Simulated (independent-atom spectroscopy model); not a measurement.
Simulated microprobe data: single-scattering Monte Carlo (8000 tracks, Dirac elastic cross sections, Joy-Luo stopping), k-ratios against notional pure-element standards, absorption on the way out, no fluorescence or Coster-Kronig feeding. H to Be give no line.

Question: At 15 keV and take-off angle 52.5° a compound of density 5.85 g/cm³ gives the k-ratios Cd Lα 0.475, Te Lα 0.474. It holds only these elements. What is its simplest formula?

Answer: The composition follows by iterating the matrix correction: CdTe, with mass fractions Cd 46.8 %, Te 53.2 %. The matrix corrections, mass fraction over k-ratio, are Cd 0.99, Te 1.12; the escaping fractions of the generated X-rays are Cd 0.89, Te 0.85.

Run: 0.55 s of CPU time on 1 thread of Intel(R) Xeon(R) Processor @ 2.60GHz (shared host), peak memory 0.87 GiB. The time includes the standards where they had not yet been cached.
